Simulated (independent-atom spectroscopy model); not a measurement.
## X-ray reflectivity of TiN / Be / GaN

Simulated: specular X-ray reflectivity by Parratt recursion with Névot-Croce roughness and Henke factors; no beam divergence or background; θ is the grazing angle of incidence, not 2θ. Photon energy 17479.3 eV; layers from the top.

```tsv
layer	density (g/cm³)	thickness (nm)	roughness of its top (nm)
TiN	5.07	4.81	0.92
Be	1.58	55.9	0.35
GaN	6.15	substrate	0.27
```

```
θ (°)  log₁₀ R
 0.06    -0.01
 0.07    -0.01
 0.08    -0.02
 0.09    -0.02
  0.1    -0.20
 0.11    -0.02
 0.12    -0.16
 0.13    -0.03
 0.14    -0.09
 0.15    -0.12
 0.16    -0.19
 0.17    -1.97
 0.18    -0.62
 0.19    -0.67
  0.2    -1.98
 0.21    -1.04
 0.22    -0.94
 0.23    -1.78
 0.24    -1.50
 0.25    -1.19
 0.26    -1.72
 0.27    -2.13
 0.28    -1.49
 0.29    -1.75
  0.3    -3.07
 0.31    -1.89
 0.32    -1.88
 0.33    -2.94
 0.34    -2.48
 0.35    -2.13
 0.36    -2.64
 0.37    -3.53
 0.38    -2.51
 0.39    -2.64
  0.4    -3.53
 0.41    -3.08
 0.42    -2.87
 0.43    -3.11
 0.44    -3.41
 0.45    -3.34
```

The reflectivity stays below one half from 0.17° on. Away from its ends the grid shows 11 minima deeper than 0.02 in log₁₀ R, and log₁₀ R is -3.3 at 0.45°. Above the critical angle this step would barely resolve the fastest fringes.
